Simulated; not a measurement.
BeSnP2, ordered on the zincblende lattice (P-4m2) with 4 atoms a cell, relaxed with r2SCAN, was run in a plane-wave code under altered settings. All numbers are computed, without spin polarisation but where a row says otherwise.

```
CELL_PARAMETERS angstrom
3.86036 0.00000 0.00000
0.00000 3.86036 0.00000
0.00000 0.00000 5.38455
ATOMIC_POSITIONS crystal
Be 0.00000 0.00000 0.00000
P 0.00000 0.50000 0.20434
Sn 0.50000 0.50000 0.50000
P 0.50000 0.00000 0.79566
```

The base run's other keys:
```yaml
kpoints:
  mp_grid: { grid: [4, 4, 2] }
hamiltonian:
  xc: hse06
scf:
  occupations: { method: fixed }
  n_extra_bands: 5
```

It takes 14 iterations with 1545 plane waves at 420 eV and 12 k points, and leaves a mean stress of -0.66 GPa. The gap over this mesh is 1.204 eV. It ran on 4 threads of Arm Neoverse N1, on a shared host.

Outcomes, with energy and stress as changes against the base:
```
                                 setting    outcome  ΔF (meV/atom)  Δ mean stress (GPa)  gap on the mesh (eV)  iterations  wall time
PBE hybrid, exx coeff 1.0, omega 0.1 1/Å  converged              –                 -5.5                 4.902          29       28 s
  PBE hybrid, exx coeff 0.35, unscreened  converged              –                 -0.9                 2.451          19       19 s
                      scf.mixing.ndim: 1  converged            0.0                  0.0                 1.204          19       18 s
```
A dash marks a value that wasn't obtained or can't be compared. Stress is positive in compression. The base took 19 s. The base's mesh is coarse for a hybrid, so its own values aren't converged.

- PBE hybrid, exx coeff 1.0, omega 0.1 1/Å. That is 100 % exact exchange, screened with ω = 0.1 1/Å, against HSE06's 25 % screened at 0.208 1/Å. The mean stress moves by -5.5 GPa and the gap on the mesh by +3.698 eV (to 4.902). Totals of different functionals aren't comparable. The program warns that on this mesh the truncation of the exchange isn't bounded, so part of the change can be an error of the mesh.
- PBE hybrid, exx coeff 0.35, unscreened. That is 35 % exact exchange, at all ranges, against HSE06's 25 % screened at 0.208 1/Å. The mean stress moves by -0.9 GPa and the gap on the mesh by +1.247 eV (to 2.451). Totals of different functionals aren't comparable.

Within 1 meV an atom, 0.1 GPa and 0.005 eV of the base stay: scf.mixing.ndim: 1.

No spin-orbit coupling is included; it can move band edges with weight on the heavy atoms by tenths of an eV.

The stress of a hybrid is loosely converged in these runs.

The meshes of the hybrids are coarse, so their gaps aren't converged to the digits shown.
